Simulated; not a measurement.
**Calculated with an electronic-structure code: LaS, relaxation**

The command:

```bash
dft run input.yaml --threads 2 --pin off --max-ram 3584MiB --backend cpu --events-out ev --progress --plain --runs-dir out
```

Input:

```yaml
crystal:
  lattice:
    - [0.0, 2.959009, 2.959009]
    - [2.959009, 0.0, 2.959009]
    - [2.959009, 2.959009, 0.0]
  atoms:
    - { symbol: La, position: [0.0, 0.0, 0.0] }
    - { symbol: S, position: [0.5, 0.5, 0.5] }
  symmetry: { tolerance: 0.0003 }
kpoints:
  mp_grid: { grid: [10, 10, 10], shift: [0, 0, 0] }
magnetization:
  spin_polarized: false
scf:
  occupations: { method: fermi_dirac }
  lower_state_search: "off"
hamiltonian:
  pseudopotentials: { kind: paw }
  xc: r2scan
basis:
  ecutwfc: 500
  fft_grid_basis: typed
relax:
  max_steps: 60
  cell: { p_target: 5.0 }
  f_tol: 0.03
output:
  forces: true
  stress: true
  eigenvalues: true
  bader: true
  populations: true
  elf: true
  write_potential: true
  volumetric_format: npy
  dos:
    e_range: [-12, 8]
    de: 0.05
    projected: { site_lists: { La: [La], S: [S] } }
  write_density: true
checkpoint:
  read: saved_state
```

Origin of the cell: a known structure type with other elements, at an estimated volume, so it need not be a known compound.

The smearing width isn't typed, so it takes its default of 0.1 eV.

The saved state is a converged single point of the same cell.

Steps («new basis» is an SCF on plane waves selected anew at the same cell):

| step | ΔH (meV/atom) | max force component (eV/Å) | P (GPa) | volume (Å³) | SCF iterations | step was |
| --- | --- | --- | --- | --- | --- | --- |
| 1 | 0.0 | 0.000 | -1.13 | 51.82 | 4 | accepted |
| 2 | 23.2 | 0.000 | 15.37 | 44.60 | 6 | rejected |
| 3 | -33.8 | 0.000 | 4.10 | 48.88 | 10 | accepted |
| 4 | -34.4 | 0.000 | 4.95 | 48.48 | 4 | accepted |
| 5 | -34.1 | 0.000 | 4.95 | 48.48 | 6 | new basis |
| 6 | -34.1 | 0.000 | 5.00 | 48.46 | 4 | accepted |
| 7 | -34.1 | 0.000 | 5.00 | 48.46 | 3 | new basis |

Step 1, with forces in eV/Å:

```xyz
2
Lattice="0.000 2.959 2.959 2.959 0.000 2.959 2.959 2.959 0.000" Properties=species:S:1:pos:R:3:forces:R:3 pbc="T T T" step=1
La    0.000    0.000    0.000    0.000    0.000    0.000
S     2.959    2.959    2.959    0.000    0.000    0.000
```

Step 3, with forces in eV/Å:

```xyz
2
Lattice="0.000 2.902 2.902 2.902 0.000 2.902 2.902 2.902 0.000" Properties=species:S:1:pos:R:3:forces:R:3 pbc="T T T" step=3
La    0.000    0.000    0.000    0.000    0.000    0.000
S     2.902    2.902    2.902    0.000    0.000    0.000
```

Step 7, with forces in eV/Å:

```xyz
2
Lattice="0.000 2.894 2.894 2.894 0.000 2.894 2.894 2.894 0.000" Properties=species:S:1:pos:R:3:forces:R:3 pbc="T T T" step=7
La    0.000    0.000    0.000    0.000    0.000    0.000
S     2.894    2.894    2.894    0.000    0.000    0.000
```

* Enthalpy lowered by: 34.1 meV/atom
* Volume change: -6.49 %
* Final pressure: 5.00 GPa
* Relaxation steps listed: 7

Caveats: no moments, though an odd count or open d shells may carry them; no spin-orbit coupling, though heavy elements are present; the relaxation held the start's symmetry, so the end may be a saddle point.

The run took 20 s on 2 threads of Intel(R) Xeon(R) Platinum 8488C (Sapphire Rapids) (shared host), peak memory 0.64 GiB, from a saved density.
